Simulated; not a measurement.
An input for a plane-wave PAW code:

```yaml
crystal:
  lattice:
    - [0.0, 2.6123856301, 2.6123856301]
    - [2.6123856301, 0.0, 2.6123856301]
    - [2.6123856301, 2.6123856301, 0.0]
  atoms:
    - { symbol: Pa, position: [0.0, 0.0, 0.0], spin: 0.59 }
    - { symbol: H, position: [0.25, 0.25, 0.25] }
    - { symbol: H, position: [0.75, 0.75, 0.75] }
basis:
  ecutwfc: 420
  ecutrho_ratio: 4
kpoints:
  mp_grid: { grid: [10, 10, 10] }
  band_path:
    path:
      - [[0.0, 0.0, 0.0], [0.5, 0.0, 0.5], [0.625, 0.25, 0.625]]
      - [[0.375, 0.375, 0.75], [0.0, 0.0, 0.0], [0.5, 0.5, 0.5], [0.5, 0.25, 0.75], [0.5, 0.0, 0.5]]
    npoints: 14
hamiltonian:
  xc: pbesol
scf:
  occupations: { method: gaussian, width: 0.05 }
  lower_state_search: "off"
output:
  forces: true
  stress: true
  eigenvalues: true
  populations: true
  hubbard: { sites: [{ species: Pa, l: f }] }
  dos: { projected: true, de: 0.02, nscf_kmesh: { grid: [15, 15, 15] } }
  bader: false
magnetization:
  spin_polarized: true
checkpoint:
  read: start.run
```

The folder start.run holds the converged state of an earlier run on the same cell; the run starts from that state's density and uses only the symmetry operations that the state has.

This is a trial structure made by placing the elements on a prototype's sites, so it needn't be the stable form.

Task: Before reading the output: what should come out?

Result: Pressure -0.1 GPa, gap on the mesh zero (metallic), site spin moments Pa 0.54 μB (PBEsol, scalar-relativistic).

What the program printed, in part:

```
band count auto-derived: 17 (N_el = 15.0; filled up to band 8; 12 by the electrons, moments and atoms)
Pseudopotentials: kind: paw
Pseudopotential: Pa, paw, valence charge 13, recommended cutoff 420 eV (normal), Pa.paw
Pseudopotential: H, paw, valence charge 1, recommended cutoff 420 eV (normal), H.paw
Crystal: 3 atoms, lattice volume = 35.657 Å³
Basis set: ecut = 420 eV, 725 PW (Γ), exchange–correlation on 50×50×50 points (8 copies of the dense FFT grid, shifted against one another)
Bands: 17, of which v1, the nominal top of the filled ones, is band 8 counted from 1 (7 counted from 0)
Symmetry: 48 space group operations
Space group: Fm-3m (ITA 225), of the structure as read, at distance tolerance 3.3e-5 Å
Magnetic group: BNS 225.116 (UNI 1618), of the structure as read, at distance tolerance 3.3e-5 Å
k-points: 47 of 1000
Initial density: read from a saved state, or passed on in memory by an earlier SCF of this step, an earlier step, the calling program or the single point that the run made first
Starting moments: Σ|m| = 0.59 μB on 1 of 3 sites; this step starts from the density that it was given
Initial wavefunctions: pseudopotential atomic-orbital guess
Functional: x = pbesol(κ = 0.804, μ = 0.12346), c = pbesol(β = 0.046)
iter 1 solved again at ethr=2.77e-8 eV; its pass at ethr=3.10e-3 eV (dr2=4.16e-6 eV) is discarded
```

SCF trace (energy estimate counted from the last row):
```tsv
iteration	ΔE (eV)	density residual (eV)	M (μB)
1	0.000	1.01e-8	0.974
2	0.000	1.94e-9	0.974
```

```
SCF 1 converged in 2 iterations: F = -13498.803115 eV  dr2 = 1.94e-9
NSCF: frozen V_eff on 86 k-points
NSCF: frozen V_eff on 120 k-points
SCF converged after 2 iterations
Magnetization: 0.9745 μB (7.9872 up, 7.0128 down)
Absolute magnetization: 0.9853 μB (∫|ρ↑−ρ↓|, with the PAW one-centre terms)
Per-site moments (μB) at R_I (Å): [(0.53973, 0.93324), (0.04032, 0.93324), (0.04032, 0.93324)]
Free energy (F): -13498.803115 eV
E sigma→0 (E₀):  -13498.799159 eV
Entropy (-TS):   -0.007910 eV (-2.637 meV/atom)
Fermi energy:    14.636572 eV
--- Per-component energies (eV) ---
  E_band       = -1.934439
  E_kinetic    = 275.672917
  E_local      = -424.564801  (includes V_loc(G=0)·N_el)
  E_nonlocal   = 196.391544
  E_hartree    = 128.768569
  E_xc         = -251.503015
  E_vxc        = -201.495201  (∫ρ·V_xc dr)
  E_paw        = -12282.867313  (= ΣΔE_a)
  E_vpaw       = -105.474621  (= ΣTr[D̂ρ^β])
  E_aug_tail   = -0.002376  (compensation charges beyond the density's cutoff)
  E_ewald      = -1140.848492
  E_core_change = 0.157762  (= ΣΔE_core)
  E_smearing   = -0.007910  (= −TS)
--- Forces (eV/Å), atoms counted from 1 ---
  atom   1  Pa     0.00000000     0.00000000     0.00000000
  atom   2  H      0.00000000     0.00000000     0.00000000
  atom   3  H      0.00000000     0.00000000     0.00000000
--- Stress (GPa, compression-positive) ---
       -0.052431       0.000000       0.000000
        0.000000      -0.052431       0.000000
        0.000000       0.000000      -0.052431
  P = ⅓ Tr σ = -0.0524 GPa (-0.524 kbar)
--- Band table (eV; the first three rows and the last of 94) ---
  k-point 0 ↑: bands = ["-27.8416", "-3.6088", "-3.6088", "-3.6088", "5.9323", "10.2078", "14.5303", "14.5303", "14.5303", "14.7705", "14.7705", "14.7705", "15.7940", "15.7940", "15.7940", "18.0760", "18.0760"]
  k-point 1 ↑: bands = ["-27.8299", "-3.8237", "-3.6305", "-3.6305", "6.2890", "9.9521", "14.5164", "14.5164", "14.6064", "14.7928", "14.7928", "14.9050", "15.7974", "15.8850", "15.8850", "18.0419", "18.0419"]
  k-point 2 ↑: bands = ["-27.7989", "-4.3328", "-3.6868", "-3.6868", "7.0670", "9.6233", "14.4333", "14.5088", "14.5088", "14.8105", "14.8105", "15.3750", "15.8064", "16.0027", "16.0027", "18.1930", "18.1930"]
  k-point 46 ↓: bands = ["-27.2713", "-4.6619", "-4.2895", "-3.8490", "9.3057", "10.5012", "12.7415", "14.5137", "15.2924", "15.3165", "15.7317", "15.9457", "15.9629", "16.1953", "18.2591", "21.1887", "22.5088"]
--- Löwdin populations: 3 sites ---
  site symbol       q [e]    m [muB]
     0     Pa     13.0042     0.9856
     1      H      0.9806    -0.0070
     2      H      0.9806    -0.0070
--- Occupation matrices: 1 shell (Löwdin-built; ε = 2.00e-2, provisional) ---
  Pa0 f_5F up     Tr n = 1.2086  λ = 0.102 0.132 0.132 0.132 0.237 0.237 0.237
  Pa0 f_5F dn     Tr n = 0.4883  λ = 0.022 0.022 0.022 0.095 0.110 0.110 0.110
```

No spin–orbit coupling, a notable omission for heavy elements. The run wasn't fully tested for a lower electronic state. Site moments are of spin, integrated over atomic spheres. Only parallel moments were tried, so the real magnetic order may be another.

A run of the calculation behind this (3 atoms in its input, 2 SCF iterations) needed 4.1 s of wall time on 4 threads of Arm Neoverse V1, with a peak memory of 0.38 GiB. The command was `dft run input.yaml --threads 4 --pin off --max-ram 4096MiB --backend cpu --events-out ev --progress --plain --runs-dir out`. The host was shared, and the program was a development build.
